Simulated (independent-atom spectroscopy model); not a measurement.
Peak areas are calculated for a homogeneous solid (computed cross sections, dipole angular factors, TPP-2M paths, tabulated binding energies of the elements, no chemical shifts). The TPP-2M gap parameter is set to 0, which shortens the paths if the solid is an insulator. Listed are full shells bound by more than 14 eV, with kinetic energy above 150 eV and area above 1 % of the strongest (a doublet is listed only if both partners pass the cuts on binding and kinetic energy, and then whole if its stronger partner passes 1 %); Auger lines and the 2s levels of N, O and F are left out, and shallow levels are bands in real solids. Conditions: photon energy 1486.7 eV, 45° between source and analyser; density 10.992 g/cm³.

Question: Which composition gives this spectrum?

```
binding energy (eV)  relative intensity
               18.1                12.7
               20.7                 9.1
               24.1                 4.5
               30.3                 2.2
               52.0                 2.2
               83.3                10.1
              106.4                 3.9
              136.9               100.0
              141.7                78.4
              147.0                 3.8
              182.4                60.0
              191.2                41.7
              339.7                30.1
              388.7                12.6
              412.2                85.5
              434.3                58.4
              480.5                 9.6
              643.5                34.6
              761.9                10.3
              891.8                 7.8
```

In this model the signal per atom, relative to the largest, is 1.00 for the peak at 136.9, 0.600 for the peak at 182.4.

A. Yb₂Pb
B. Yb₅Pb₃
C. YbPb₃
D. YbPb

Answer: D. Assignments: 18.1 Pb 5d5/2, 20.7 Pb 5d3/2, 24.1 Yb 5p3/2, 30.3 Yb 5p1/2, 52.0 Yb 5s, 83.3 Pb 5p3/2, 106.4 Pb 5p1/2, 136.9 Pb 4f7/2, 141.7 Pb 4f5/2, 147.0 Pb 5s, 182.4 Yb 4d5/2, 191.2 Yb 4d3/2, 339.7 Yb 4p3/2, 388.7 Yb 4p1/2, 412.2 Pb 4d5/2, 434.3 Pb 4d3/2, 480.5 Yb 4s, 643.5 Pb 4p3/2, 761.9 Pb 4p1/2, 891.8 Pb 4s. Intensity over signal per atom gives Pb 100.0/1.00 ≈ 100, Yb 60.0/0.600 ≈ 100, in the ratio 1 : 1.
